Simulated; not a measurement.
SiO2:
```cif
data_O72Si36
_chemical_formula_sum 'Si36 O72'
_space_group_name_H-M_alt 'R-3m :H'
_space_group_IT_number 166
_space_group_name_Hall '-R 3 2"'
_cell_length_a 13.64375
_cell_length_b 13.64375
_cell_length_c 14.87241
_cell_angle_alpha 90.000
_cell_angle_beta 90.000
_cell_angle_gamma 120.000
loop_
_atom_site_label
_atom_site_type_symbol
_atom_site_symmetry_multiplicity
_atom_site_Wyckoff_symbol
_atom_site_fract_x
_atom_site_fract_y
_atom_site_fract_z
_atom_site_occupancy
Si1 Si 36 i 0.00010 0.22870 0.10439 1
O1 O 18 f 0.00000 0.26291 0.00000 1
O2 O 18 h 0.19814 0.09907 0.12190 1
O3 O 18 h 0.12000 0.24001 0.13096 1
O4 O 18 g 0.35159 0.35159 0.50000 1
```
(The calculation used a cell of 36 atoms; values per cell refer to that cell.)

Relaxed at zero pressure with the unnamed program at the PBEsol level (PAW).

Task: The volume is lowered by 9 % and shape and atoms relax at that volume. What pressure results, and how do the axes share the change?

Result: 0.8 GPa; a 1.8 %, b 1.8 %, c -12.1 %; the energy rises by 8 meV/atom.

Task: The gap sampled on the k-mesh is 5.83 eV before. And after?

Result: 5.91 eV.

Task: Give the new structure.

Result: 
Space group R-3m, hexagonal axes (No. 166); a = 13.8844 Å, b = 13.8844 Å, c = 13.0687 Å, α = 90.00°, β = 90.00°, γ = 120.00°

```json
[
 {"atom": "Si", "site": "36i", "symmetry": "1", "x": "0.0006", "y": "0.2186", "z": "0.1232"},
 {"atom": "O", "site": "18f", "symmetry": ".2", "x": "0.0000", "y": "0.2206", "z": "0.0000"},
 {"atom": "O", "site": "18h", "symmetry": ".m", "x": "0.2008", "y": "0.1004", "z": "0.1639"},
 {"atom": "O", "site": "18h", "symmetry": ".m", "x": "0.1173", "y": "0.2346", "z": "0.1647"},
 {"atom": "O", "site": "18g", "symmetry": ".2", "x": "0.3466", "y": "0.3466", "z": "0.5000"}
]
```

The phase is kept; no other phase was compared at this pressure.

The first step of the workflow began from a Materials Project structure, measured or hypothetical; the Crystallography Open Database copy checked does not list it. It is not the phase usual at ambient conditions (quartz, space group No. 152 or 154). The cell was relaxed with PBEsol under the symmetry of its start; whether a distortion lowers the energy is not shown.

Potentials: the later of the program's two PAW sets.
